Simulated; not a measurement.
Input:

ZnGeP2:
```
ZnGeP2
1.0
   -2.72338     2.72338     5.36529
    2.72338    -2.72338     5.36529
    2.72338     2.72338    -5.36529
Ge Zn P
2 2 4
Direct
  0.50000   0.50000   0.00000
  0.25000   0.75000   0.50000
  0.00000   0.00000   0.00000
  0.75000   0.25000   0.50000
  0.37500   0.37919   0.50419
  0.62081   0.12500   0.99581
  0.87500   0.87081   0.49581
  0.12919   0.62500   0.00419
```

This is the r²SCAN-relaxed structure.

Problem. All from plane-wave PAW r²SCAN, unless another level is named. Predict the highest zone-centre frequency (without LO–TO term).

Solution. 394 cm⁻¹.

Problem. Predict the Young's modulus.

Solution. 136 GPa.

Space group I-42d (chalcopyrite). Symmetry was held in the r²SCAN relaxation; of distortions, only those at the zone centre were tested.

Potentials: the later of the program's two PAW sets.
